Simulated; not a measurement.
Na$_{2}$CrO$_{4}$:
```
Na2CrO4
1.0
    2.92014    -4.57538     0.00000
    2.92014     4.57538     0.00000
    0.00000     0.00000     7.08528
Na Cr O
4 2 8
Direct
  0.18624   0.81376   0.25000
  0.81376   0.18624   0.75000
  0.50000   0.50000   0.00000
  0.50000   0.50000   0.50000
  0.85428   0.14572   0.25000
  0.14572   0.85428   0.75000
  0.24939   0.75061   0.56295
  0.75061   0.24939   0.43705
  0.75061   0.24939   0.06295
  0.24939   0.75061   0.93705
  0.18917   0.27004   0.25000
  0.81083   0.72996   0.75000
  0.27004   0.18917   0.75000
  0.72996   0.81083   0.25000
```

Relaxed with r²SCAN.

**Question.** Give charges and volumes of the independent atoms from Bader basins, r²SCAN in a plane-wave PAW code.

**Answer.** 

```csv
atom,Bader charge (e),Bader volume (Å³)
Na1,+0.90,9.0
Na3,+0.90,8.2
Cr5,+2.18,7.2
O7,-0.96,17.3
O11,-1.02,17.9
```

Space group Cmcm. The workflow started from a Materials Project entry (that database holds measured and hypothetical structures alike); the Crystallography Open Database files this formula in space group No. 63, but the cells were not matched. Its standing as an ambient phase is unchecked. Symmetry was held in the r²SCAN relaxation; its stability against distortions is not shown here. No spin polarisation was allowed. No Hubbard U is applied.

Potentials: the later of the program's two PAW sets.
